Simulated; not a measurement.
YGe2N4:
```yaml
crystal:
  lattice:
    - [3.23190, 0.00000, 0.00000]
    - [-1.61595, 2.79891, 0.00000]
    - [0.00000, 0.00000, 41.00000]
  atoms:
    - { symbol: N, position: [0.33333, 0.66667, 0.40786] }
    - { symbol: Ge, position: [0.66667, 0.33333, 0.42186] }
    - { symbol: N, position: [0.66667, 0.33333, 0.46720] }
    - { symbol: Y, position: [0.00000, 0.00000, 0.50000] }
    - { symbol: N, position: [0.33333, 0.66667, 0.53280] }
    - { symbol: Ge, position: [0.33333, 0.66667, 0.57814] }
    - { symbol: N, position: [0.66667, 0.33333, 0.59214] }
```
The run is spin-polarised; directions of the spins, atom by atom: 0 0 ↑ 0 ↑ 0 0.
Free-standing layer in the xy plane with vacuum along z and no interaction between images.

Relaxed with PBE.

Q: All from PBE (plane waves, PAW), unless another level is named. Give the electronic character.

A: metallic.

Q: What about the work function?

A: 6.76 eV.

Space group P-3m1 (MA2Z4 (octahedral core, outer Z over the far inner Z)-type). The layer was typed in or built on a layer type; whether it exists free-standing was not checked. Symmetry was held in the PBE relaxation; its stability against distortions is not shown here. Spin order of the final state: ferromagnetic, the only order run, not a proven ground state. The moments sit mainly on the two inner N atoms; an antiparallel order of these two was not run. No Hubbard U is applied.

Potentials: the later of the program's two PAW sets.
